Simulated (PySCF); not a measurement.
A molecule has these computed properties:

- orbital gap (PBE/def2-TZVP, PySCF; gas phase, geometry TPSSh-D3(BJ)/def2-SVP) = 5.74 eV
- dipole moment (PBE/def2-TZVP, PySCF; gas phase, geometry TPSSh-D3(BJ)/def2-SVP) = 1.05 D
- highest occupied level (ωB97X/def2-TZVP, PySCF; gas phase, geometry TPSSh-D3(BJ)/def2-SVP) = -10.00 eV
- orbital gap (ωB97X/def2-TZVP, PySCF; gas phase, geometry TPSSh-D3(BJ)/def2-SVP) = 12.65 eV
- dipole moment (ωB97X/def2-TZVP, PySCF; gas phase, geometry TPSSh-D3(BJ)/def2-SVP) = 1.27 D
- mean static polarisability (ωB97X/def2-TZVP, PySCF; gas phase, geometry TPSSh-D3(BJ)/def2-SVP) = 42.5 bohr³
- mean static polarisability (PBE/def2-TZVP, PySCF; gas phase, geometry TPSSh-D3(BJ)/def2-SVP) = 43.9 bohr³
- highest occupied level (PBE/def2-TZVP, PySCF; gas phase, geometry TPSSh-D3(BJ)/def2-SVP) = -6.33 eV

**Question.** Which substance is it?
A. C3H2F2O2 (SMILES C=C1OC(F)(F)O1)
B. C3H5GeNO (SMILES C=[CH][Ge@@H]1[N]=C[O]1)
C. C4H5BFN (SMILES C#CB(F)/C=N/C)
D. C3H3F3 (SMILES F[C@H]1CC1(F)F)

**Answer.** A, C3H2F2O2 (SMILES C=C1OC(F)(F)O1). The others differ: C3H3F3 (SMILES F[C@H]1CC1(F)F) has dipole moment 2.01 D (PBE/def2-TZVP, PySCF; gas phase, geometry PBE0-D3(BJ)/def2-SVP) and mean static polarisability 36.6 bohr³ (PBE/def2-TZVP, PySCF; gas phase, geometry PBE0-D3(BJ)/def2-SVP); C4H5BFN (SMILES C#CB(F)/C=N/C) has orbital gap 2.61 eV (PBE/def2-TZVP, PySCF; gas phase, geometry B3LYP-D3(BJ)/def2-SVP) and orbital gap 9.66 eV (ωB97X/def2-TZVP, PySCF; gas phase, geometry B3LYP-D3(BJ)/def2-SVP); C3H5GeNO (SMILES C=[CH][Ge@@H]1[N]=C[O]1) has orbital gap 3.72 eV (PBE/def2-TZVP, PySCF; gas phase, geometry PBE0-D3(BJ)/def2-SVP) and orbital gap 10.58 eV (ωB97X/def2-TZVP, PySCF; gas phase, geometry PBE0-D3(BJ)/def2-SVP).
